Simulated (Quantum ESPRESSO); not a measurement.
¹¹⁹Sn Mössbauer quadrupole splitting in SnSeS

```xyz
3
Lattice="3.7602 0.0000 0.0000 -1.8801 3.2564 0.0000 0.0000 0.0000 6.3640" Properties=species:S:1:pos:R:3 pbc="T T T"
Sn     0.0000     2.1710     0.0487
Se     0.0000     0.0000     4.8221
S      1.8801     1.0855     1.4933
```
The geometry is a computed Materials Project entry, not a measured one. It is SnSeS in P3m1; whether this form has been observed was not checked. Stability against distortions was not tested. Forces on the atoms reach 0.25 eV/Å at this level. The layers lie 3.3 Å apart; this gap hangs on dispersion, and neither it nor the stacking was checked against the measured crystal.

Cores are frozen. Against all-electron runs on small test molecules, this scheme's |Vzz| missed by −3 % on S. Sn, Se had no test against all-electron runs. Spin–orbit coupling is left out, a limit on Sn.

Problem. Which quadrupole splittings follow from PBE PAW (JTH datasets; density from pw.x of a modified build of Quantum ESPRESSO, gradients reconstructed from it by a script) (20 Ha, k-mesh 7×7×4 through Γ), with |Q| = 0.132 barn for the excited I = 3/2 Mössbauer level and E_γ = 23.875 keV? Use Δ = ½|eQVzz|(1 + η²/3)^½ c/E_γ, as seen without magnetic splitting.

Solution. 
```tsv
site	Vzz (10²¹ V/m²)	η	Δ (mm/s)
Sn (atom 1)	0.73	0.00	0.06
```
